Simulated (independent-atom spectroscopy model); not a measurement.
**Photoelectron survey of BaHoFe₂O₅**

Material: BaHoFe₂O₅, density 7.039 g/cm³ (from a cell in the Crystallography Open Database). Peak areas are calculated for a homogeneous solid (computed cross sections, dipole angular factors, TPP-2M paths, tabulated binding energies of the elements, no chemical shifts). The TPP-2M gap parameter is set to 0, which shortens the paths if the solid is an insulator. At this photon energy non-dipole terms are ignored and TPP-2M is extrapolated. Listed are full shells bound by more than 14 eV, with kinetic energy above 150 eV and area above 1 % of the strongest (a doublet is listed only if both partners pass the cuts on binding and kinetic energy, and then whole if its stronger partner passes 1 %); Auger lines and the 2s levels of N, O and F are left out, and shallow levels are bands in real solids.

Input settings:

```yaml
task: "xps"
elements: ["Ba", "Ho", "Fe", "O"]
counts: [1, 1, 2, 5]
density: 7.039   # g/cm^3
photon_energy: 2984.3   # eV
source_analyser_angle: 54.7   # deg
valence_electrons: 57
tpp_gap_parameter: 0.0   # eV
```

Conditions: photon energy 2984.3 eV, 54.7° between source and analyser.

Peaks as binding energy (eV) (assignment, relative intensity): 14.8 (Ba 5p3/2, 1.9), 17.0 (Ba 5p1/2, 1.0), 24.1 (Ho 5p3/2, 2.9), 30.3 (Ba 5s, 1.1), 30.8 (Ho 5p1/2, 1.6), 49.3 (Ho 5s, 1.6), 52.7 (Fe 3p, 9.1), 89.9 (Ba 4d5/2, 9.6), 91.3 (Fe 3s, 6.6), 92.6 (Ba 4d3/2, 6.8), 160.0 (Ho 4d, 40.6), 178.6 (Ba 4p3/2, 12.4), 192.0 (Ba 4p1/2, 6.5), 253.5 (Ba 4s, 5.8), 308.2 (Ho 4p3/2, 21.1), 343.5 (Ho 4p1/2, 10.6), 432.4 (Ho 4s, 8.6), 532.0 (O 1s, 32.4), 706.8 (Fe 2p3/2, 42.1), 719.9 (Fe 2p1/2, 22.1), 780.5 (Ba 3d5/2, 48.8), 795.7 (Ba 3d3/2, 34.3), 844.6 (Fe 2s, 35.0), 1063.0 (Ba 3p3/2, 44.7), 1137.0 (Ba 3p1/2, 22.4), 1293.0 (Ba 3s, 16.0), 1351.0 (Ho 3d5/2, 100.0), 1392.0 (Ho 3d3/2, 70.0), 1741.0 (Ho 3p3/2, 50.9), 1923.0 (Ho 3p1/2, 21.6), 2128.0 (Ho 3s, 12.8).

Question: How do the shares of the listed intensity compare with the atomic fractions?

Answer: Ho: 48.8 % of the intensity, 11.1 % of the atoms; Ba: 30.1 % of the intensity, 11.1 % of the atoms; Fe: 16.4 % of the intensity, 22.2 % of the atoms; O: 4.6 % of the intensity, 55.6 % of the atoms. Subshell cross sections and mean free paths differ from peak to peak.
